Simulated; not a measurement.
Problem. Monolayer Ta (flat triangular-type, P6/mmm in the vacuum cell, 1 atoms) is relaxed with plane-wave PAW PBE. What in-plane lattice constant results?

Solution. a = 2.735 Å.

Electronic character: metallic. Work function: 5.08 eV. Gap with spin–orbit coupling: none.

The layer was typed in or built on a layer type; whether it exists free-standing was not checked. It is flat by the symmetry kept. Symmetry was held in the PBE relaxation; its stability against distortions is not shown here. The workflow began spin-polarised and lost its moments. The cell computed holds one atom, so no antiferromagnetic order was within reach. Spin–orbit coupling is left out wherever it is not named.

Potentials: the later of the program's two PAW sets.
